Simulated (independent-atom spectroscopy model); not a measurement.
Model calculation of the specular X-ray reflectivity by Parratt recursion with Névot-Croce roughness and Henke factors; no beam divergence or background; θ is the grazing angle of incidence, not 2θ. Photon energy 8047.8 eV (λ = 1.5406 Å).

Question: A film of Al₂O₃ lies on GaN (density 6.15 g/cm³, roughness 0.83 nm). What thickness, density and surface roughness give this curve?

(θ (°), log₁₀ R): (0.070, 0.00), (0.090, 0.00), (0.110, 0.00), (0.130, -0.01), (0.150, -0.01), (0.170, -0.01), (0.190, -0.01), (0.210, -0.01), (0.230, -0.01), (0.250, -0.02), (0.270, -0.03), (0.290, -0.11), (0.310, -0.12), (0.330, -0.52), (0.350, -0.61), (0.370, -0.94), (0.390, -2.28), (0.410, -1.49), (0.430, -1.31), (0.450, -1.64), (0.470, -2.42), (0.490, -2.01), (0.510, -1.76), (0.530, -1.91), (0.550, -2.43), (0.570, -2.61), (0.590, -2.22), (0.610, -2.15), (0.630, -2.39), (0.650, -2.86), (0.670, -2.78), (0.690, -2.50), (0.710, -2.48), (0.730, -2.73), (0.750, -3.12), (0.770, -3.00), (0.790, -2.77), (0.810, -2.76), (0.830, -2.98), (0.850, -3.31), (0.870, -3.23), (0.890, -3.02), (0.910, -3.00), (0.930, -3.18), (0.950, -3.47), (0.970, -3.44), (0.990, -3.25), (1.010, -3.21), (1.030, -3.35), (1.050, -3.60), (1.070, -3.64), (1.090, -3.47), (1.110, -3.41), (1.130, -3.51), (1.150, -3.72), (1.170, -3.80), (1.190, -3.67), (1.210, -3.59), (1.230, -3.66), (1.250, -3.83)

Answer: The curve was made with thickness 41.1 nm, density 3.91 g/cm³ and roughness 0.15 nm. In a fit the fringe spacing fixes the thickness, the fringe contrast the density (the film is lighter than the substrate, whose critical angle can dominate), and the decay at high angle the roughness. Three successive clear minima on this grid, from 0.95° to 1.17°, give λ/(2Δsin θ) ≈ 40 nm without a refraction correction.
